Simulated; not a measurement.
ZnF₂:
```
CELL_PARAMETERS angstrom
      4.74054     0.00000     0.00000
      0.00000     4.74054     0.00000
      0.00000     0.00000     3.14223
ATOMIC_POSITIONS crystal
  Zn 0.00000 0.00000 0.00000
  Zn 0.50000 0.50000 0.50000
  F  0.30408 0.30408 0.00000
  F  0.19592 0.80408 0.50000
  F  0.69592 0.69592 0.00000
  F  0.80408 0.19592 0.50000
```

Relaxed with HSE06. Special points in fractions of this cell's reciprocal vectors: Γ (0.000, 0.000, 0.000); X (0.000, 0.500, 0.000); M (0.500, 0.500, 0.000); Z (0.000, 0.000, 0.500); R (0.000, 0.500, 0.500); A (0.500, 0.500, 0.500).

Problem. List the band energies nearest the valence-band maximum at these points for HSE06 (plane waves, PAW).

Solution. In eV from the valence-band maximum; about four levels below and three above (degenerate sets whole), none deeper than 8.9 eV; … stands for higher levels left out; points with the same levels are listed once.

```
k                    below          above
-  -----------------------  -------------
Γ  -0.94 -0.31 -0.31 -0.05   6.10 12.25 …
X  -0.60 -0.60 -0.37 -0.37    8.73 8.73 …
M  -1.20 -1.20 -0.33 -0.33    9.75 9.75 …
Z  -1.33 -1.33 -1.22 -1.22  11.07 11.07 …
R    -1.32 -1.32 0.00 0.00  11.67 11.67 …
A  -1.21 -1.21 -0.84 -0.84  10.96 10.96 …
```

Space group P4_2/mnm (rutile). Symmetry was held in the HSE06 relaxation. The hybrid was solved on a coarse mesh, the path and, where they were found, the r²SCAN edge points; its band edges are the extreme levels among these.

Potentials: the later of the program's two PAW sets.
